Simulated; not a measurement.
Input file for the program:

Input:
```yaml
crystal:
  lattice:
    - [2.7710842267, 0.0, 0.0]
    - [-1.3855421134, 2.3998293364, 0.0]
    - [0.0, 0.0, 42.0]
  periodic: [true, true, false]
  atoms:
    - { symbol: H, position: [0.3333333333, 0.6666666667, 0.4080434615] }
    - { symbol: O, position: [0.3333333333, 0.6666666667, 0.4313501682] }
    - { symbol: Mo, position: [0.6666666667, 0.3333333333, 0.4654949809] }
    - { symbol: N, position: [0.0, 0.0, 0.5] }
    - { symbol: Mo, position: [0.3333333333, 0.6666666667, 0.5345050191] }
    - { symbol: O, position: [0.6666666667, 0.3333333333, 0.5686498318] }
    - { symbol: H, position: [0.6666666667, 0.3333333333, 0.5919565385] }
kpoints:
  mp_grid: { grid: [24, 24, 1] }
basis: { xc_grid: 2 }
hamiltonian:
  xc: pbe
  pseudopotentials: { kind: paw }
scf:
  occupations: { method: gaussian, width: 0.05 }
relax:
  f_tol: 0.005
  max_steps: 150
output:
  eigenvalues: true
  stress: true
  write_potential: true
  volumetric_format: []
```

Output (shortened):

```
WARN output.stress: scf.convergence.dr2_threshold = 2.5e-8 eV (the default of a walk held to its f_tol) is looser than the 7e-10 eV advised for a printed …
Relaxation: its limit of steps is 150 (relax.max_steps)
Pseudopotentials: kind: paw
Pseudopotential: H, paw, valence charge 1
Pseudopotential: O, paw, valence charge 6
Pseudopotential: Mo, paw, valence charge 14
Pseudopotential: N, paw, valence charge 5
Functional definition: PBE
Crystal: 7 atoms, lattice volume = 279.305 Å³
Basis set: ecut = 420 eV, 5469 PW (Γ), exchange–correlation on 40×40×576 points (8 copies of the dense FFT grid, shifted against one another)
Bands: 31, of which v1, the nominal top of the filled ones, is band 24 counted from 1 (23 counted from 0)
Symmetry: 12 space group operations
Space group: P-3m1 (ITA 164), of the structure as read, at distance tolerance 6.5e-5 Å
k-points: 61 of 576
Initial wavefunctions: pseudopotential atomic-orbital guess
Eigensolver: davidson
Functional: x = pbe(κ = 0.804, μ = 0.2195149727645171), c = pbe(β = 0.06672455060314922)
all-band conjugate gradients solve this SCF's bands
SCF 1 converged in 12 iterations: F = -11461.981285 eV  dr2 = 2.35e-10
relax step   1: F+E_penalty+E_count = -11461.98128457 eV  Δ(F+E_penalty+E_count) = +0.000e0 eV  max|allowed force component| = 2.541e-1 eV/Å  Δτ_max = 0.0000 Å  (12 SCF iters, dr2 threshold 6.25e-7 eV, accepted)
density extrapolation: transplant  |δρ|_rms = 3.925e-2 e/Å³  SAD shift = 3.047e-2 e/Å³
Crystal: 7 atoms, lattice volume = 279.305 Å³
Initial density: handed on by an earlier stage of this run
Initial wavefunctions: those handed on with the density
SCF 2 converged in 7 iterations: F = -11461.991224 eV  dr2 = 1.51e-6
relax step   2: F+E_penalty+E_count = -11461.99122398 eV  Δ(F+E_penalty+E_count) = -9.939e-3 eV  max|allowed force component| = 9.257e-2 eV/Å  Δτ_max = 0.0379 Å  (7 SCF iters, dr2 threshold 4.03e-6 eV, accepted)
density extrapolation: transplant  |δρ|_rms = 3.927e-2 e/Å³  SAD shift = 5.402e-3 e/Å³
Crystal: 7 atoms, lattice volume = 279.305 Å³
SCF 3 converged in 6 iterations: F = -11461.991791 eV  dr2 = 7.50e-8
relax step   3: F+E_penalty+E_count = -11461.99179082 eV  Δ(F+E_penalty+E_count) = -5.668e-4 eV  max|allowed force component| = 2.502e-2 eV/Å  Δτ_max = 0.0059 Å  (6 SCF iters, dr2 threshold 5.36e-7 eV, accepted)
density extrapolation: transplant  |δρ|_rms = 3.928e-2 e/Å³  SAD shift = 3.090e-4 e/Å³
Crystal: 7 atoms, lattice volume = 279.305 Å³
SCF 4 converged in 4 iterations: F = -11461.991805 eV  dr2 = 3.16e-8
relax step   4: F+E_penalty+E_count = -11461.99180470 eV  Δ(F+E_penalty+E_count) = -1.389e-5 eV  max|allowed force component| = 7.779e-3 eV/Å  Δτ_max = 0.0003 Å  (4 SCF iters, dr2 threshold 4.57e-8 eV, accepted)
density extrapolation: transplant  |δρ|_rms = 3.928e-2 e/Å³  SAD shift = 1.063e-4 e/Å³
Crystal: 7 atoms, lattice volume = 279.305 Å³
SCF 5 converged in 4 iterations: F = -11461.991806 eV  dr2 = 1.75e-8
relax step   5: F+E_penalty+E_count = -11461.99180579 eV  Δ(F+E_penalty+E_count) = -1.089e-6 eV  max|allowed force component| = 2.699e-4 eV/Å  Δτ_max = 0.0002 Å  (4 SCF iters, accepted)
WARN: The output density's exchange-correlation potential varies sharply where the density is thin …
SCF converged after 4 iterations
Stability not checked: this state was not tested for a lower state beside it, because too few of the mixer's solves of this state at the end of the SCF gave a …
Free energy (F): -11461.991806 eV
Harris-Foulkes:  -11461.991806 eV  (|F-HF|=6.42e-10)
Internal energy: -11461.988881 eV  (E = F + TS)
E sigma→0 (E₀):  -11461.990343 eV
Entropy (-TS):   -0.002925 eV (-0.418 meV/atom)
Fermi energy:    -2.350183 eV
--- Per-component energies (eV) ---
  E_band       = -1053.143450
  E_kinetic    = 1399.173117
  E_local      = -246521.206106  (includes V_loc(G=0)·N_el)
  E_nonlocal   = 431.989888
  E_hartree    = 122382.054572
  E_xc         = -592.652164
  E_vxc        = -746.278525  (∫ρ·V_xc dr)
  E_paw        = -6848.235710  (= ΣΔE_a)
  E_vpaw       = -380.902086  (= ΣTr[D̂ρ^β])
  E_aug_tail   = 0.002687  (compensation charges beyond the density's cutoff)
  E_ewald      = 118286.884836
  E_smearing   = -0.002925  (= −TS)
  E_closure    = 0.000000  (closes the sum)
  Σ components = -11461.991806   (vs F -11461.991806, Δ=0.00e0)
--- Forces (eV/Å), atoms counted from 1 ---
  atom   1  H      0.00000000     0.00000000    -0.00026989
  atom   2  O      0.00000000     0.00000000     0.00023529
  atom   3  Mo     0.00000000     0.00000000     0.00003360
  atom   4  N      0.00000000     0.00000000     0.00000000
  atom   5  Mo     0.00000000     0.00000000    -0.00003360
  atom   6  O      0.00000000     0.00000000    -0.00023529
  atom   7  H      0.00000000     0.00000000     0.00026989
  max |Σ_I F_I| component: 3.69e-17 eV/Å
--- 2D stress c σ (N/m, compression-positive) ---
        8.857774       0.000000       0.000000
        0.000000       8.857774       0.000000
        0.000000       0.000000       0.000000
  P = ½ c Tr σ = 8.8578 N/m
  The stress holds the Pulay correction. Without it, at fixed plane waves: P = 8.2162 N/m
  The stress includes an estimate of the error left by incomplete SCF convergence (largest component -0.0031 N/m; it does not cover the PAW one-centre terms).
--- Band table (eV; the first three rows and the last of 61) ---
  k-point 0: bands = ["-64.5230", "-64.5061", "-38.9545", "-38.7287", "-37.9090", "-37.9090", "-37.9031", "-37.9031", "-24.8016", "-24.7669", "-19.0000", "-13.3071", "-12.9079", "-9.2025", "-7.8232", "-7.8232", "-7.4068", "-7.4068", "-6.6001", "-5.5065", …
  k-point 1: bands = ["-64.5196", "-64.5028", "-38.9489", "-38.7250", "-37.9329", "-37.9266", "-37.9146", "-37.9077", "-24.7891", "-24.7558", "-18.9823", "-13.2813", "-12.9062", "-9.2205", "-7.8549", "-7.8118", "-7.4478", "-7.4072", "-6.5691", "-5.6253", …
  k-point 2: bands = ["-64.5097", "-64.4932", "-38.9323", "-38.7141", "-38.0026", "-37.9952", "-37.9307", "-37.9215", "-24.7525", "-24.7233", "-18.9302", "-13.2090", "-12.9008", "-9.2755", "-7.9451", "-7.7832", "-7.5557", "-7.4111", "-6.5398", "-5.8869", …
  k-point 60: bands = ["-64.2901", "-64.2901", "-38.8357", "-38.8289", "-38.8289", "-38.7799", "-38.5130", "-38.5130", "-24.0151", "-24.0151", "-17.7199", "-12.5662", "-12.5662", "-10.0908", "-9.7568", "-9.6299", "-9.6299", "-8.6143", "-8.4934", "-8.4934", …
  ° read free of the cell's end (the report's vacuum.weakly_bound_levels)
  band table: 31 of 31 bands, residual norms ≤ 1.0e-3 eV
--- Relaxed structure (5 steps of the walk, 5 accepted, 0 SCFs on fresh bases) ---
  F+E_penalty+E_count = -11461.99180579 eV   max|allowed force component| = 2.699e-4 eV/Å
  cell:  # Å, volume = 279.3054 Å³
    - [2.771084226729701, 2.886748132831731e-11, 0.0]
    - [-1.3855421133898507, 2.3998293363598444, 0.0]
    - [0.0, 0.0, 42.0]
  atoms:
    - { symbol: H, position: [0.3333333333333332, 0.6666666666666665, 0.4072859708667739] }
    - { symbol: O, position: [0.3333333333333332, 0.6666666666666665, 0.4305769433120883] }
    - { symbol: Mo, position: [0.6666666666666665, 0.33333333333333326, 0.46509364902765576] }
    - { symbol: N, position: [0.0, 0.0, 0.5] }
    - { symbol: Mo, position: [0.3333333333333332, 0.6666666666666665, 0.5349063509723442] }
    - { symbol: O, position: [0.6666666666666665, 0.33333333333333326, 0.5694230566879116] }
    - { symbol: H, position: [0.6666666666666665, 0.33333333333333326, 0.5927140291332259] }
```

Cost: around 3 core-minutes (rough) on shared cores.

This run is a variant of the relaxed cell: strain -2 % along x, -2 % along y, atoms relaxed.

The layer was typed in or built on a layer type; whether it exists free-standing was not checked. The cell was held at its strained size and symmetry while the atoms relaxed. The run was not spin-polarised, so a magnetic state, possible with this odd number of electrons, was not tried.

Potentials: the later of the program's two PAW sets.

The program is a plane-wave DFT code.
